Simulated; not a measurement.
## Formation energy of LiAcS2 in the NaFeO2-type structure

Computed with an electronic-structure code (plane waves, PAW, 600 eV cutoff): PBEsol, scalar-relativistic, no spin polarisation, 6×6×6 k-mesh, Gaussian smearing of 0.05 eV. The datasets are the program's generated set soft_2.

This is a trial structure made by placing the elements on a prototype's sites, so it needn't be the stable form.

It takes space group R-3m (No. 166, trigonal). The conventional cell has a = 4.264 Å, b = 4.264 Å, c = 18.278 Å, α = 90.00°, β = 90.00°, γ = 120.00°. Li (site symmetry -3m) is surrounded by 6 S at 2.85 Å. Ac (site symmetry -3m) has 6 S at 2.95 Å as nearest neighbours. S (site symmetry 3m) is surrounded by 3 Li at 2.85 Å and 3 Ac at 2.95 Å. (Neighbours are counted to 15 % beyond the shortest distance.)

The elements were computed in their standard states with the same datasets, cutoff and functional (metals past bismuth relaxed, though not below 94.5 % of their measured volumes, the rest of the way estimated from pressure and bulk modulus). Total energies depend on the potentials used, so only differences within one code and one set of settings carry meaning.

Energy of the relaxed cell (4 atoms, smearing extrapolated to zero): -17838.339 eV. Elements, in eV/atom: Li -202.998, Ac -15858.377, S -884.892.

Task: What is the formation energy?

Result: [-17838.339 − (1 × -202.998 + 1 × -15858.377 + 2 × -884.892)] / 4 = -1.79 eV/atom, or -173 kJ per mole of atoms.

The value is for 0 K, without zero-point energy. Uncorrected semilocal values for oxides, chalcogenides and halides often miss by tenths of an eV an atom. A negative value shows stability against the elements alone, not against other compounds or structures.

Formal charges Li⁺, Ac³⁺, S²⁻ balance and leave closed shells on every ion, so a band insulator is expected, and the gap is 2.20 eV.

Semilocal functionals underestimate band gaps, commonly by a third or more. Spin–orbit coupling, which matters for such heavy elements, is left out.

Wall time of the runs with 4 atoms in the input, where recorded: PBEsol fixed-volume relaxation (4 runs), 16 to 19 s each; PBEsol single point, 19 s. They ran on 4 threads of Arm Neoverse N1. Launch command: `dft run input.yaml --threads 4 --pin off --max-ram 4096MiB --backend cpu --events-out ev --progress --plain --runs-dir out`. Each time covers all that its run computed. The hosts were shared with other jobs. The program was a development build.
